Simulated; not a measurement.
# How far is this BPd2 from the hull?

The calculation used an electronic-structure code, DFT PBE, scalar-relativistic, plane waves, PAW. All cells share a 420 eV cutoff and Γ-centred k meshes spaced at most about 0.3 Å⁻¹ (about 0.25 or finer for metals, 2π included). No spin polarisation.

The zero of energy is the elements' standard structures at the same level; no fitted shifts are applied.

These are static total energies at zero pressure.

The competitors are the elements and 7 reference phases of this chemical system (from databases or known types: B2Pd5, B3Pd16, BPd2, BPd3, BPd4, BPd5, BPd6), relaxed at the same level; other known phases may be missing.

The candidate was reached from: random cell.

```
B Pd
1.0
    -2.04419    2.04419    2.72408
     2.04419   -2.04419    2.72408
     2.04419    2.04419   -2.72408
B Pd
1 2
Direct
  0.00000 0.00000 0.00000
  0.50000 0.00000 0.50000
  0.00000 0.50000 0.50000
```

Question: Where does it stand against these competitors?

Answer: Not the lowest form: another structure of the same formula lies lower. Its formation energy is 0.339 eV/atom. The lowest competing phase at this composition is this:

| phase | space group | source | share of atoms | ΔE_f (eV/atom) |
| --- | --- | --- | --- | --- |
| BPd2 | Pnnm (No. 58) | COD | 1.0000 | -0.275 |

The candidate lies 0.61 eV/atom above this phase. The candidate matches no cell in the subsets of the Crystallography Open Database and the Materials Project at hand. A phase this far over the hull is unlikely to be made.
